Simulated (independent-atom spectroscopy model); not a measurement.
X-ray reflectivity of HfN / Zr / C / AlAs / GaAs

Calculated: specular X-ray reflectivity by Parratt recursion with Névot-Croce roughness and Henke factors; no beam divergence or background; θ is the grazing angle of incidence, not 2θ. Photon energy 8047.8 eV; layers from the top.

```
layer  density (g/cm³)  thickness (nm)  roughness of its top (nm)
  HfN             13.4            3.11                       0.73
   Zr             6.27            30.7                       0.91
    C             2.08            15.3                        0.3
 AlAs             3.76             3.8                       0.79
 GaAs             5.32       substrate                        0.9
```

(θ (°), log₁₀ R): (0.070, -0.01), (0.090, -0.01), (0.110, -0.02), (0.130, -0.02), (0.150, -0.03), (0.170, -0.03), (0.190, -0.03), (0.210, -0.04), (0.230, -0.05), (0.250, -0.05), (0.270, -0.06), (0.290, -0.07), (0.310, -0.09), (0.330, -0.14), (0.350, -0.27), (0.370, -0.50), (0.390, -0.41), (0.410, -0.61), (0.430, -0.91), (0.450, -0.70), (0.470, -0.71), (0.490, -0.92), (0.510, -1.14), (0.530, -1.13), (0.550, -1.06), (0.570, -1.06), (0.590, -1.19), (0.610, -1.43), (0.630, -1.54), (0.650, -1.44), (0.670, -1.38), (0.690, -1.45), (0.710, -1.61), (0.730, -1.85), (0.750, -1.95), (0.770, -1.81), (0.790, -1.71), (0.810, -1.79), (0.830, -2.05), (0.850, -2.34)

The reflectivity stays below one half from 0.37° on. Away from its ends the grid shows 5 minima deeper than 0.02 in log₁₀ R, and log₁₀ R is -2.3 at 0.85°.
